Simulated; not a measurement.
Relaxed-ion elastic tensor of V (bcc (W type), Im-3m) in GPa (Voigt order), the unnamed program at the PBEsol level (PAW); density 6.53 g/cm³, 12.94 Å³ per atom.

```
 293   150   150   0.0   0.0   0.0
 150   293   150   0.0   0.0   0.0
 150   150   293   0.0   0.0   0.0
 0.0   0.0   0.0  21.6   0.0   0.0
 0.0   0.0   0.0   0.0  21.6   0.0
 0.0   0.0   0.0   0.0   0.0  21.6
```

### Question
Is the crystal mechanically stable?

### Answer
Yes: the smallest eigenvalue of C is 21.6 GPa.

### Question
Work out the Voigt, Reuss and Hill averages.

### Answer
K_V = 197, K_R = 197, K_H = 197; G_V = 41.5, G_R = 30.0, G_H = 35.8 GPa.

### Question
Give Young's modulus, Poisson's ratio, Pugh's ratio and the universal anisotropy index.

### Answer
E = 9KG/(3K + G) = 101 GPa; ν = 0.41; K/G = 5.52 (ductile by the Pugh limit of 1.75); A_U = 5G_V/G_R + K_V/K_R − 6 = 1.92.

### Question
Estimate the sound speeds and the Debye temperature.

### Answer
v_l = √((K + 4G/3)/ρ) = 6120 m/s, v_t = √(G/ρ) = 2340 m/s, mean 2650 m/s; Θ = (h/k)(3n/4πV)^(1/3) v_m = 336 K.

### Question
Give the Zener ratio and Young's modulus along [100], [110] and [111].

### Answer
A = 2C44/(C11 − C12) = 0.30; 1/E = S11 − 2(S11 − S12 − S44/2)Γ with Γ = 0, 1/4, 1/3 gives 191, 75.3, 62.6 GPa.

Symmetry was held in the PBEsol relaxation. The workflow began spin-polarised and lost its moments. The volume moved by 22 % from the start of the relaxation. As this level gives no gap, shear constants depend on the k-mesh and smearing (Fermi–Dirac, 0.1 eV here). On the denser mesh and wider smearing of the elastic run this cell carries a stress of 0.4 GPa.

Potentials: the earlier of the program's two PAW sets. The files were generated under PBE; for other functionals the program regenerates the frozen cores, and for LDA and PBEsol the local potential too.
